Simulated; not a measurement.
HfGe2 in space group Cmcm (No. 63; Hf on 4c, Ge on 4c, Ge on 4c) at seven volumes, PBE (plane waves, PAW), shape and atoms relaxed at each. One row is withheld.

```
V (Å³/atom)  P (GPa)
-----------  -------
16.510         12.76
17.054          7.81
17.598          3.59
18.143          0.00
18.687         -3.06
19.231         -5.66
19.775             ?
```

Q: Fit the shown pressures and predict the withheld one.

A: P = (3/2)B₀(x^(7/2) − x^(5/2))[1 + (3/4)(B′ − 4)(x − 1)] with x = (V₀/V)^(2/3). Least squares on the six rows gives V₀ = 18.143 Å³/atom, B₀ = 110 GPa, B′ = 4.33. At V = 19.775, x = 0.9442 and P = -7.87 GPa. The run itself gave -7.87 GPa.

The workflow started from an entry of the Crystallography Open Database (COD). Its standing as an ambient phase is unchecked. Symmetry was held in the PBE relaxation; whether a distortion lowers the energy is not shown. No spin polarisation was allowed. Spin–orbit coupling is left out wherever it is not named.

Potentials: the later of the program's two PAW sets.
